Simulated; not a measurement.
**Question.** Name crystals whose computed values (PBEsol (plane waves, PAW)) fall in these windows: G_Hill (GPa) 70 to 82; B₀ by P(V) fit (GPa) 190 to 230; Θ_D (K) 380 to 520.

**Answer.** 

```tsv
crystal	G_Hill (GPa)	B₀ by P(V) fit (GPa)	Θ_D (K)
Mn3Ge, Cu3Au type	75.3	212	440
CeO2, fluorite	80.1	192	469
MgNi3C, anti-perovskite	71.1	193	498
TaAgO3, R-3c (Ta on 6b, Ag on 6a, O on 18e)	72.5	195	407
TiTc, CsCl type	78.9	220	421
```
Others may fit too.

Caveat: spin orders computed, not proven ground states: Mn3Ge, Cu3Au type ferromagnetic. Standing as an ambient phase not checked: Mn3Ge, Cu3Au type; MgNi3C, anti-perovskite; TaAgO3, R-3c (Ta on 6b, Ag on 6a, O on 18e); TiTc, CsCl type. Began spin-polarised and lost the moments: MgNi3C, anti-perovskite. All cells were relaxed under the symmetry of their starts (and spin orders); stability against distortions was not tested throughout. Rows with no word on spin ran without spin polarisation. No Hubbard U is applied. Spin–orbit coupling is left out wherever it is not named.

Potentials: the later of the program's two PAW sets (Tc and Pm come from another file).
